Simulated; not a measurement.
MgO (rock salt), conventional cell a = b = c = 4.2539 Å, α = β = γ = 90.00°. The calculation uses the primitive cell of 2 atoms, to which meshes and values per cell refer.

The volume is varied about the relaxed value V₀ at fixed cell shape. Symmetry pins the atoms to their sites.

Computed with PBE (plane waves to 420 eV, PAW, scalar-relativistic). k mesh 13×13×13 (Γ-centred), Fermi-Dirac smearing 0.05 eV. E stands for the smeared free energy. MgO was relaxed with its symmetry unable to fall. The relaxation of MgO began in P3_121 and ended in this group. The zero of ΔE is the relaxed starting cell.

| V (Å³/atom) | ΔE (meV/atom) |
|---|---|
| 8.082 | 154.0 |
| 8.339 | 101.4 |
| 8.596 | 61.7 |
| 8.852 | 33.0 |
| 9.109 | 14.0 |
| 9.365 | 3.4 |
| 9.622 | 0.0 |
| 9.879 | 3.1 |
| 10.135 | 11.7 |
| 10.392 | 25.2 |
| 10.648 | 42.9 |
| 10.905 | 64.3 |
| 11.161 | 89.0 |

Problem. What is the fitted pressure derivative B₀′?

Solution. 4.1.

Problem. What bulk modulus B₀ follows from a third-order Birch-Murnaghan fit?

Solution. 149 GPa. Check by three points about V = 9.622 Å³/atom, step 0.257: d²E/dV² ≈ (3.4 − 2·0.0 + 3.1) meV / 0.257² = 0.0987 eV/Å⁶, and V·d²E/dV² × 160.2 = 152 GPa.

(Under strain, the slope of the energy per volume gives the stress and its curvature an elastic modulus.)
